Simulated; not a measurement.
ReF, one geometry under several settings

Structure: ReF in a generated model structure, strained or displaced out of its symmetry, 2 atoms, 19.39 Å³ an atom.

Lattice vectors (Å):
```
 3.2636 -0.0184  0.0824
-1.6478  2.8179 -0.1078
 0.1121 -0.1048  4.2358
```

```
atom       x       y  z (fractional)
 Re1  0.0093  0.6352          0.8126
  F2  0.3801  0.3155          0.7985
```

Method: PBE, scalar-relativistic, point nuclei, basis target 0.25 meV an atom; all-electron full-potential LAPW. Sampling: 3×3×2 (shift 0.0, 0.0, 0.5) k-points, Fermi–Dirac smearing of 0.15 eV. No spin polarisation. With so few k-points the values aren't converged over the zone. Sphere radii are typed in some runs and not in others. Atoms are numbered as listed.

```tsv
atom	Fx (eV/Å)	Fy (eV/Å)	Fz (eV/Å)
Re1	2.910	1.494	1.442
F2	-2.910	-1.494	-1.442
```

Stress tensor (GPa, compression positive), pressure 29.13 GPa:
```
55.39 20.99  1.62
20.99 38.32 -0.03
 1.62 -0.03 -6.34
```

(1) Switch to Dirac core shells (Re 2p 3d 3p) and a basis target of 0.025 meV, geometry and mesh held. What moves?

## Answers

(1) The pressure goes from 29.13 to 29.17 GPa (+0.046), and the forces change by 0.003 eV/Å (r.m.s. over the atoms).

Cost: of two timed runs behind this (PBE single point; inputs of 2 atoms), the shorter needed 19 s of wall time and the longer 69 s, on one thread (processor not recorded). Launch command: `dft run in.yaml --backend cpu --pin off --plain --threads 1 --events-out e.ndjson --runs-dir o`. The hosts were shared, so the times are rough. The program was a development build.
